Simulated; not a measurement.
How far is this BaRuS3 from the hull?

Method: DFT PBE, scalar-relativistic, plane waves, PAW. Settings: cutoff 420 eV, Γ-centred meshes spaced at most about 0.3 Å⁻¹, and about 0.25 Å⁻¹ or finer for metals (2π included), Gaussian smearing. Spin is collinear in cells that carry moments; the others ran without spin or lost their moments.

Energies over the elements count from the elements' standard structures at the same level, with no fitted energy shifts.

Temperature and zero-point effects are left out. The reference form of S is held partly by dispersion forces, which this level lacks. The magnetic state reached may not be the lowest.

The competitors are the elements and 4 reference phases of this chemical system (from databases or known types: BaS, BaS2, BaS3, RuS2), relaxed at the same level; other known phases may be missing.

The candidate was reached from: CsPbBr3 type (Pm-3m).

```
Ba Ru S
1.0
     4.79708    0.00000    0.00000
     0.00000    4.79708    0.00000
     0.00000    0.00000    4.79708
Ba Ru S
1 1 3
Direct
  0.00000 0.00000 0.00000
  0.50000 0.50000 0.50000
  0.00000 0.50000 0.50000
  0.50000 0.00000 0.50000
  0.50000 0.50000 0.00000
```

Question: Where does it stand against these competitors?

Answer: Not stable. Its formation energy is -0.771 eV/atom. The lowest competing mixture at this composition is this:

```tsv
phase	space group	source	share of atoms	ΔE_f (eV/atom)
BaS	Fm-3m (No. 225)	textbook type	0.4000	-2.133
RuS2	Pa-3 (No. 205)	Materials Project	0.6000	-0.564
```

The mixture lies at -1.192 eV/atom, and the candidate lies 0.42 eV/atom above it. The candidate matches no cell in the subsets of the Crystallography Open Database and the Materials Project at hand. A phase this far over the hull is unlikely to be made. It has the cubic perovskite type. It carries parallel moments up to 1.5 μB.
